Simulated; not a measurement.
# SnP₃O₉: Quadrupolar parameters

The cell is a computed structure from the Materials Project (it need not be an observed phase), taken as it stands.

Space group P312 (No. 149); a = 6.8303, c = 10.4148 Å, γ = 120.00°.

| site | Wyckoff | site symmetry | x | y | z |
| --- | --- | --- | --- | --- | --- |
| Sn1 | 1b | 3.2 | 0.0000 | 0.0000 | 0.5000 |
| Sn2 | 1a | 3.2 | 0.0000 | 0.0000 | 0.0000 |
| P | 6l | 1 | 0.7264 | 0.1222 | 0.7781 |
| O9 | 6l | 1 | 0.8973 | 0.5127 | 0.1972 |
| O13 | 6l | 1 | 0.7461 | 0.0517 | 0.6481 |
| O14 | 6l | 1 | 0.7543 | 0.9976 | 0.8897 |

One atom of each set is listed.

Method: Kohn–Sham DFT, r2SCAN, plane waves and PAW, scalar-relativistic, 500 eV cutoff, Γ-centred 5×5×3 k-points, Fermi–Dirac smearing 0.05 eV.

C_Q = eQV_zz/h, which is 24.18 MHz for Q = 1 b and V_zz = 10²¹ V/m²; η = (V_xx − V_yy)/V_zz.

17O: I = 5/2, Q = -25.58 mb. Q values from Pyykkö, Mol. Phys. 116, 1328 (2018).

```csv
site,atoms,first shell,V_zz (10²¹ V/m²),η,C_Q (MHz)
Sn1,1,6 O at 2.47 Å,-5.09,0.00,–
Sn2,1,6 O at 2.03 Å,-2.84,0.00,–
P,6,4 O at 1.47–1.60 Å,-6.85,0.85,–
O9,6,"2 P at 1.59–1.60 Å, angle 132°",13.58,0.49,-8.40
O13,6,1 P at 1.47 Å; also 1 Sn at 2.47 Å,8.21,0.18,-5.08
O14,6,"1 P at 1.51 Å, 1 Sn at 2.03 Å, angle 140°",11.68,0.37,-7.23
```

An axis of threefold or higher order runs through Sn1 and Sn2, so V_zz lies along it and η is zero. At O13 V_zz points along its bond to P (within 6°).

Sn, P have no stable isotope with a ground-state quadrupole moment in the table, so no C_Q is given.

The largest force is 0.3 eV/Å, so the atoms aren't at the calculated equilibrium and relaxing them would move these values. Without spin–orbit coupling (the program notes it for Sn) the gradients can shift by some per cent, and by up to a factor of two, as the program warns. With these PAW files V_zz is typically within 2 to 3 % of all-electron values, but misses above 10 % occur on Sn.

Hardware: 1 thread of Arm Neoverse V1 (aarch64; 8 cores open to the job, memory cap 2.5 GiB, no GPU), a shared host with a load of 0.6 a core. Wall time 3 min, CPU time 3 min, peak memory 1.5 GiB.
